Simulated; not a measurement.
Values for one crystal, relaxed and computed with PBEsol in a plane-wave PAW code; other levels are named.

| Quantity | Value |
|---|---|
| Volume per atom | 10.37 Å³ |
| Band gap | 1.47 eV (smallest direct gap 1.49 eV) |
| Bulk modulus (Birch–Murnaghan fit) | 1990 kbar |
| Elastic constants (relaxed ions, GPa) | C11 = 348, C12 = 109, C13 = 113, C33 = 453, C44 = 127 |
| Conduction-band minimum | at Γ |
| Formation energy from the elements (no fitted shifts) | -0.23 eV/atom |
| Valence-band maximum | at A |

Question: Pick the material that matches.
A. AlN, rock salt
B. GaAs, P6_3mc (Ga on 2b, As on 2b, Ga on 2a, As on 2a)
C. Al2GaN3, Cm (Pearson symbol mS24)
D. GaN, P6_222 (Ga on 3d, N on 3c)

Answer: D, GaN, P6_222 (Ga on 3d, N on 3c)

The start of the workflow was typed in or built on a structure type; neither database checked (COD, Materials Project) lists it. It is not the phase usual at ambient conditions (space group No. 186, 216). Symmetry was held in the PBEsol relaxation; its stability against distortions is not shown here. The references are the lowest solids computed at this level, not always the standard phases (solids in place of the gases). Spin–orbit coupling is left out wherever it is not named.

Potentials: the later of the program's two PAW sets.
